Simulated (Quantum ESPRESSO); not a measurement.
```
CELL_PARAMETERS angstrom
      1.92969     1.11410     6.13185
     -1.92969     1.11410     6.13185
      0.00000    -2.22821     6.13185
ATOMIC_POSITIONS crystal
  Ba 0.00000 0.00000 0.00000
  Sr 0.50000 0.50000 0.50000
  O  0.75535 0.75535 0.75535
  O  0.24465 0.24465 0.24465
```
The cell was made here from a computed Materials Project entry: strained by -2 % along the unique axis and by +1 % across it, atoms relaxed (PBE without dispersion, pw.x of a modified build of Quantum ESPRESSO, symmetry kept). The parent is BaSrO2 in R-3m; whether this form has been observed was not checked. Stability against distortions was not tested.

A lattice sum over point charges, one formal value an element (Ba +2, Sr +2, O -2), with no Sternheimer factor, costs far less than a self-consistent run. Taken along the main axis of each site's self-consistent tensor, it gives:

```
site            V along that axis, point charges (a.u.)
--------------  ---------------------------------------
Ba (atom 1)                                      -0.006
Sr (atom 2)                                       0.013
O (atoms 3, 4)                                   -0.003
```

### Question
How do the values of PBE PAW (JTH datasets; density from pw.x of Quantum ESPRESSO, gradients reconstructed from it by a script) compare?

### Answer
| site | Vzz, PAW (a.u.) | PAW over point charges |
|---|---|---|
| Ba | -0.326 | 56 |
| Sr | 0.387 | 29 |
| O | -0.026 | 7.7 |
  Cores are frozen. Against all-electron runs on small test molecules, this scheme's |Vzz| missed by −2 to +6 % on O. Ba, Sr had no test against all-electron runs. Spin–orbit coupling is left out, a limit on Ba.
